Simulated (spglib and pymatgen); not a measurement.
# HgS: a form to analyse

```
CELL_PARAMETERS angstrom
      4.43071     0.00000     0.00000
     -2.21535     3.83711     0.00000
      0.00000     0.00000     9.74559
ATOMIC_POSITIONS crystal
  Hg 0.24155 0.00000 0.66667
  Hg 0.00000 0.24155 0.33333
  Hg 0.75845 0.75845 0.00000
  S  0.54349 0.00000 0.16667
  S  0.00000 0.54349 0.83333
  S  0.45651 0.45651 0.50000
```

Give it as an XYZ file.


```xyz
6
Lattice="4.4307 0.0000 0.0000 -2.2154 3.8371 0.0000 0.0000 0.0000 9.7456" Properties=species:S:1:pos:R:3 pbc="T T T"
Hg     1.0702     0.0000     6.4971
Hg    -0.5351     0.9269     3.2485
Hg     1.6802     2.9103     0.0000
S      2.4080     0.0000     1.6243
S     -1.2040     2.0854     8.1213
S      1.0113     1.7517     4.8728
```

Structure: Materials Project mp-9252, relaxed with DFT. Analysis: spglib and pymatgen, 0.01 Å.
